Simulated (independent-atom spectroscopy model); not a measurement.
**LaAs₂: microprobe k-ratios**

Material: LaAs₂, density 6.274 g/cm³ (from a DFT-relaxed cell). Simulated microprobe data: single-scattering Monte Carlo (8000 tracks, Dirac elastic cross sections, Joy-Luo stopping), k-ratios against notional pure-element standards, absorption on the way out, no fluorescence or Coster-Kronig feeding. H to Be give no line.

Input settings:

```yaml
task: "epma"
elements: ["La", "As"]
counts: [1, 2]
density: 6.274   # g/cm^3
beam_energy: 25.0   # keV
take_off_angle: 40   # deg
```

Beam 25 keV at normal incidence, take-off angle 40°.

| line | mass share (%) | k-ratio | k / mass fraction | escaping fraction | mean depth (nm) |
| --- | --- | --- | --- | --- | --- |
| La Lα | 48.1 | 0.452 | 0.94 | 0.84 | 600 |
| As Lα | 51.9 | 0.219 | 0.42 | 0.21 | 680 |

Run: 1.4 s of CPU time on 1 thread of Intel(R) Xeon(R) Processor @ 2.60GHz (shared host), peak memory 0.87 GiB. The time includes the standards where they had not yet been cached.
